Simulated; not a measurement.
Here is the system:

TaO2:
Space group R-3m, hexagonal axes (No. 166); a = b = 3.005 Å, c = 13.566 Å, α = β = 90.00°, γ = 120.00°

```tsv
atom	site	symmetry	x	y	z
Ta	3a	-3m	0.0000	0.0000	0.0000
O	6c	3m	0.0000	0.0000	0.2527
```
(The calculation used a cell of 3 atoms; values per cell refer to that cell.)

This is the LDA-relaxed structure.

Problem. All from LDA (plane waves, PAW), unless another level is named. Predict the electronic character.

Solution. metallic (no gap).

Problem. Predict the density of states at the Fermi level.

Solution. 0.92 states/eV per atom (mean over ±0.08 eV).

Problem. Next, the formation energy from the elements (no fitted shifts)?

Solution. -2.44 eV/atom.

The cell is a constructed one: a structure type filled with these elements; neither database checked (COD, Materials Project) lists it. Its standing as an ambient phase is unchecked. The LDA relaxation kept the symmetry of its start; whether a distortion lowers the energy is not shown. The run is not spin-polarised. A crystal of weakly bound layers computed without a dispersion correction: the cell and the soft elastic constants depend strongly on that. With an odd number of electrons in the cell and no spin polarisation, the count alone makes it a metal. The references are the lowest solids computed at this level, not always the standard phases (solids in place of the gases). Scalar-relativistic: spin–orbit coupling is off unless named, which matters more the heavier the elements.

Potentials: the earlier of the program's two PAW sets. The files were generated under PBE; for other functionals the program regenerates the frozen cores, and for LDA and PBEsol the local potential too.
